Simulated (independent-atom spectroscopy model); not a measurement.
Calculated thin-foil intensities (RBEB ionisation, xraylib yields and rates) for an ideal detector. Only a fixed set of main lines is modelled (Kα, Kβ; from Sc Lℓ, Lη, Lα, Lβ1-4,6,15, Lγ1-3; from Gd Mα and Mβ, which are rough), and Siegbahn partners within 80 eV are merged at their weighted mean. Lines under 0.5 % are left out. Conditions: 100 keV beam, spectrum up to 20 keV.

Question: Every element of the compound shows at least one peak. Which elements are present, and in what ratio?

| energy (keV) | relative intensity |
| --- | --- |
| 0.678 | 6.4 |
| 0.693 | 1.7 |
| 0.776 | 73.4 |
| 0.791 | 21.0 |
| 0.866 | 4.1 |
| 0.957 | 1.5 |
| 0.984 | 0.60 |
| 1.098 | 28.0 |
| 1.125 | 12.8 |
| 1.193 | 1.6 |
| 1.709 | 100.0 |
| 1.766 | 31.3 |
| 6.925 | 77.8 |
| 7.173 | 2.2 |
| 7.649 | 10.5 |
| 8.140 | 48.1 |
| 8.428 | 0.53 |
| 9.213 | 3.7 |
| 9.243 | 22.1 |
| 9.316 | 0.53 |
| 9.343 | 19.9 |
| 9.488 | 4.7 |
| 9.651 | 8.4 |
| 10.263 | 3.1 |
| 10.895 | 3.7 |
| 11.251 | 2.1 |

In this model the signal per atom, relative to the largest, is 0.519 for the peak at 6.925, 0.561 for the peak at 1.098, 1.00 for the peak at 1.709.

Answer: Ta₂GaCo₃. Assignments: 0.678 Co Lℓ, 0.693 Co Lη, 0.776 Co Lα1,2, 0.791 Co Lβ1, 0.866 Co Lβ3,4, 0.957 Ga Lℓ, 0.984 Ga Lη, 1.098 Ga Lα1,2, 1.125 Ga Lβ1, 1.193 Ga Lβ3,4, 1.709 Ta Mα1,2, 1.766 Ta Mβ, 6.925 Co Kα1,2, 7.173 Ta Lℓ, 7.649 Co Kβ1,3, 8.140 Ta Lα1,2, 8.428 Ta Lη, 9.213 Ta Lβ4, 9.243 Ga Kα1,2, 9.316 Ta Lβ6, 9.343 Ta Lβ1, 9.488 Ta Lβ3, 9.651 Ta Lβ2,15, 10.263 Ga Kβ1,3, 10.895 Ta Lγ1, 11.251 Ta Lγ2,3. Intensity over signal per atom gives Co 77.8/0.519 ≈ 150, Ga 28.0/0.561 ≈ 50, Ta 100.0/1.00 ≈ 100, in the ratio 3 : 1 : 2.
